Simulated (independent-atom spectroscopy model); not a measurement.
X-ray reflectivity of CoSi₂ / WS₂ / Fe / Si

Simulated: specular X-ray reflectivity by Parratt recursion with Névot-Croce roughness and Henke factors; no beam divergence or background; θ is the grazing angle of incidence, not 2θ. Photon energy 10000 eV; layers from the top.

```
layer  density (g/cm³)  thickness (nm)  roughness of its top (nm)
CoSi₂              4.8            3.31                       0.95
  WS₂             6.56            8.78                       0.74
   Fe             7.54            1.86                       0.21
   Si             2.33       substrate                       0.62
```

| θ (°) | log₁₀ R |
| --- | --- |
| 0.1 | -0.02 |
| 0.15 | -0.03 |
| 0.2 | -0.07 |
| 0.25 | -0.19 |
| 0.3 | -0.63 |
| 0.35 | -2.36 |
| 0.4 | -1.75 |
| 0.45 | -1.64 |
| 0.5 | -2.06 |
| 0.55 | -3.06 |
| 0.6 | -2.71 |
| 0.65 | -2.45 |
| 0.7 | -2.59 |
| 0.75 | -3.05 |
| 0.8 | -3.53 |
| 0.85 | -3.25 |
| 0.9 | -3.13 |
| 0.95 | -3.27 |
| 1 | -3.62 |
| 1.05 | -4.02 |
| 1.1 | -3.98 |
| 1.15 | -3.89 |
| 1.2 | -3.97 |
| 1.25 | -4.20 |
| 1.3 | -4.52 |
| 1.35 | -4.71 |
| 1.4 | -4.76 |
| 1.45 | -4.84 |
| 1.5 | -5.01 |
| 1.55 | -5.25 |
| 1.6 | -5.47 |
| 1.65 | -5.62 |
| 1.7 | -5.74 |
| 1.75 | -5.86 |
| 1.8 | -5.98 |
| 1.85 | -6.07 |
| 1.9 | -6.11 |
| 1.95 | -6.10 |
| 2 | -6.08 |
| 2.05 | -6.06 |
| 2.1 | -6.07 |
| 2.15 | -6.09 |
| 2.2 | -6.11 |
| 2.25 | -6.13 |
| 2.3 | -6.15 |
| 2.35 | -6.18 |
| 2.4 | -6.21 |
| 2.45 | -6.25 |
| 2.5 | -6.29 |
| 2.55 | -6.34 |
| 2.6 | -6.39 |
| 2.65 | -6.43 |
| 2.7 | -6.48 |
| 2.75 | -6.53 |
| 2.8 | -6.58 |
| 2.85 | -6.64 |
| 2.9 | -6.69 |
| 2.95 | -6.74 |
| 3 | -6.79 |
| 3.05 | -6.84 |

The reflectivity stays below one half from 0.3° on. Away from its ends the grid shows 5 minima deeper than 0.02 in log₁₀ R, and log₁₀ R is -6.8 at 3.05°.
